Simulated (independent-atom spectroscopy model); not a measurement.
**W₃N₄: ion backscattering**

Material: W₃N₄, density 14.411 g/cm³ (from a cell in the Crystallography Open Database). Simulated ion backscattering from a thin film (Rutherford cross sections with L'Ecuyer screening, mean atomic weights, no energy loss or resonances); ideal resolution, and atoms about as light as the ion give no peak.

Conditions: 2 MeV ⁴He ions, scattering angle 160°.

```csv
energy (keV),assignment,relative intensity,kinematic factor,cross section (b/sr)
639,N,1.0,0.3194,0.0574
1838,W,100.0,0.9190,7.42
```

**Question.** How do the shares of the listed intensity compare with the atomic fractions?

**Answer.** W: 99.0 % of the intensity, 42.9 % of the atoms; N: 1.0 % of the intensity, 57.1 % of the atoms. The Rutherford cross section grows roughly as Z².
